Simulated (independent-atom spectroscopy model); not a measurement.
Calculated by the mixture rule from the Elam, Ravel and Sieber tables (narrow beam). Densities come from database cells, mostly DFT-relaxed, and some compounds are hypothetical. Photon energy 59.54 keV.

Question: Order these materials by μ/ρ (cm²/g), smallest first.
A. LiPrSn (5.717 g/cm³)
B. La₅Pb₃C (7.851 g/cm³)
C. SrCu₄As₂ (6.826 g/cm³)
D. ThBr₄ (5.769 g/cm³)
E. Sm₂CrFe₁₆ (7.933 g/cm³)

Answer: C (2.111), E (3.648), D (4.355), B (7.180), A (8.371).
